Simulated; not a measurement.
Which starts lead to the lowest FeRe2Ge2P cell?

Method: DFT PBE, scalar-relativistic, plane waves, PAW. Each cell gets a short relaxation within its symmetry: 420 eV, a coarse mesh through Γ, smearing of 0.2 eV, at most 16 steps to 0.08 eV/Å and 0.8 GPa. Magnetic atoms start with parallel moments. Energies are free energies per atom, good to about 0.1 eV/atom between metallic cells, end volumes are rough, and groups of ends are read at 0.1 Å.

The candidates are structure types from databases with the species swapped, elements ordered on the sites of database types and random cells on Wyckoff sites, with guessed sizes. Not shown: 3 further candidates, unfinished, in doubt or set aside.

```csv
#,made from,sites,V start (Å³/atom)
1,random sites (P6/mmm),Fe 1b; Re 2d; Ge 2c; P 1a,19.3
2,CeB2Ir2Rh cell (Cmmm),Fe 2d; Re 4f; Ge 4i; P 2b,16.2
3,random sites (P6/mmm),Fe 1b; Re 2c; Ge 2e; P 1a,20.9
4,random sites (Cmmm),Fe 2c; Re 4g; Ge 4e; P 2b,20.7
5,random sites (I4/mmm),Fe 2b; Re 4c; Ge 4d; P 2a,19.3
6,random sites (P4/mmm),Fe 1d; Re 2f; Ge 2e; P 1c,17.6
7,random sites (P-3m1),Fe 1b; Re 2d; Ge 2c; P 1a,19.9
8,Pr2FeSi2Ru cell (P-4m2),Fe 1a; Re 2g; Ge 2g; P 1b,18.4
9,random sites (P4mm),"Fe 1b; Re 1b, 1a; Ge 2c; P 1b",20.1
10,random sites (P-6m2),"Fe 1b; Re 1a, 1d; Ge 2h; P 1c",19.9
11,random sites (R-3m),Fe 3a; Re 6c; Ge 6c; P 3b,17.2
12,Nd2FeSi2Ru cell (P-4m2),Fe 1b; Re 2g; Ge 2g; P 1a,18.6
13,random sites (Immm),Fe 2d; Re 4i; Ge 4f; P 2a,18.5
14,random sites (P4mm),"Fe 1b; Re 2c; Ge 1a, 1a; P 1b",20.7
15,ErCr2Si2C cell (P4/mmm),Fe 1b; Re 2h; Ge 2f; P 1a,15.5
16,random sites (Cmmm),Fe 2c; Re 4e; Ge 4g; P 2d,19.6
17,ordering on the InPPd5 type (P4mm),Fe 1b; Re 2c; Ge 2c; P 1a,17.3
18,random sites (P6mm),Fe 1a; Re 2b; Ge 2b; P 1a,20.9
```

Problem. What does the screen give?

Solution. The lowest end has space group P-4m2 (No. 115) and 14.1 Å³/atom; candidates 8 and 12 both fall into it. The lowest start before relaxing, candidate 12, is one of them.

```tsv
#	E start (eV/atom)	E end (eV/atom)	end group	V end (Å³/atom)	finished	same end as
8	0.60	0.00	P-4m2	14.1	yes	-
12	0.58	0.00	P-4m2	14.1	yes	8
14	4.52	0.17	P4mm	15.7	stopped early	-
17	0.73	0.19	P4mm	15.8	yes	-
11	3.13	0.35	R-3m	14.0	yes	-
5	3.05	0.66	I4/mmm	19.1	yes	-
7	3.20	0.70	P-3m1	16.9	stopped early	-
2	1.13	0.72	Cmmm	16.2	yes	-
18	1.00	0.73	P6mm	18.5	yes	-
1	1.11	0.74	P6/mmm	16.0	yes	-
6	2.50	0.83	P4/mmm	17.9	yes	-
10	5.74	1.04	P-6m2	21.1	yes	-
9	2.66	1.05	P4mm	16.8	stopped early	-
4	2.36	1.08	Cmmm	22.5	yes	-
15	1.72	1.13	P4/mmm	18.6	yes	-
3	2.63	1.30	P6/mmm	25.3	yes	-
16	5.37	1.37	Cmmm	19.1	yes	-
13	9.43	1.51	Immm	19.3	stopped early	-
```

Energies count from the lowest end; groups are read at 0.1 Å. Cells stopped early, at the step cap or the time limit, are upper bounds. Ends are matched loosely, so a merged end can be a slightly distorted copy, and ends listed apart can be strained forms of one structure.

Spin–orbit coupling, which can matter for Re, is left out. Other magnetic orders may lie lower. The runs shown took about 73 CPU minutes on Arm Neoverse V2, a shared host. Some candidate types were left out of the draw beforehand, so a known form may be missing.
